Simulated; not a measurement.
## Data sheet: MgSb₂O₆ (DFT)

MgSb₂O₆:
```
CELL_PARAMETERS angstrom
      4.73305     0.00000     0.00000
      0.00000     4.73305     0.00000
      0.00000     0.00000     9.38701
ATOMIC_POSITIONS crystal
  Mg 0.00000 0.00000 0.00000
  Mg 0.50000 0.50000 0.50000
  Sb 0.50000 0.50000 0.83226
  Sb 0.50000 0.50000 0.16774
  Sb 0.00000 0.00000 0.33226
  Sb 0.00000 0.00000 0.66774
  O  0.69749 0.69749 0.67134
  O  0.30251 0.30251 0.32866
  O  0.80251 0.19749 0.17134
  O  0.19749 0.80251 0.82866
  O  0.30251 0.30251 0.67134
  O  0.69749 0.69749 0.32866
  O  0.19749 0.80251 0.17134
  O  0.80251 0.19749 0.82866
  O  0.31018 0.31018 0.00000
  O  0.68982 0.68982 0.00000
  O  0.18982 0.81018 0.50000
  O  0.81018 0.18982 0.50000
```

Space group P4_2/mnm (No. 136); conventional cell a = 4.733 Å, b = 4.733 Å, c = 9.387 Å, α = 90.00°, β = 90.00°, γ = 90.00°.

Method: the unnamed program at the PBE level (PAW). Geometry: relaxed at this level of theory. Other levels are named where they apply.

### Cell and energy

- Volume per atom: 11.68 Å³
- Density: 5.75 g/cm³
- Formation energy from the elements (no fitted shifts): -1.69 eV/atom

### Electronic structure

Band gap: 1.06 eV (direct)
Valence-band maximum: at Γ
Conduction-band minimum: at Γ

The workflow started from a Materials Project entry (that database holds measured and hypothetical structures alike); the Crystallography Open Database files this formula in space group No. 136, but the cells were not matched. Whether it is the stable phase at ambient conditions was not checked. The cell was relaxed with PBE under the symmetry of its start; its stability against distortions is not shown here. The references are the lowest solids computed at this level, not always the standard phases (solids in place of the gases). Scalar-relativistic: spin–orbit coupling is off unless named, which matters more the heavier the elements.

Potentials: the later of the program's two PAW sets.
